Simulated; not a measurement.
KNbO3:
```yaml
crystal:
  lattice:
    - [4.02647, 0.00000, 0.00000]
    - [0.00000, 4.02647, 0.00000]
    - [0.00000, 0.00000, 4.02647]
  atoms:
    - { symbol: K, position: [0.50000, 0.50000, 0.50000] }
    - { symbol: Nb, position: [0.00000, 0.00000, 0.00000] }
    - { symbol: O, position: [0.00000, 0.50000, 0.00000] }
    - { symbol: O, position: [0.50000, 0.00000, 0.00000] }
    - { symbol: O, position: [0.00000, 0.00000, 0.50000] }
```

Relaxed with PBE. Special points in fractions of this cell's reciprocal vectors: Γ (0.000, 0.000, 0.000); X (0.000, 0.500, 0.000); M (0.500, 0.500, 0.000); R (0.500, 0.500, 0.500).

**Question.** List the band energies nearest the valence-band maximum at these points for DFT-PBE with PAW potentials.

**Answer.** In eV from the valence-band maximum; about four levels below and three above (degenerate sets whole), none deeper than 8.9 eV; points with the same levels are listed once.

```tsv
k	below	above
Γ	-1.03 -1.03 -1.03 -0.65 -0.65 -0.65	1.53 1.53 1.53
X	-2.05 -1.46 -0.85 -0.85	1.64 4.07 4.07
M	-1.52 -1.39 -1.39 -0.04	4.10 4.10 5.11
R	-3.81 -3.81 -3.81 0.00 0.00 0.00	5.22 5.22 5.22
```

Space group Pm-3m (cubic perovskite). This is a known high-temperature phase of the composition, computed here at zero pressure and temperature. Symmetry was held in the PBE relaxation. At this level the phase is dynamically unstable (imaginary phonons). The run is not spin-polarised. Scalar-relativistic: spin–orbit coupling is off unless named, which matters more the heavier the elements.

Potentials: the later of the program's two PAW sets.
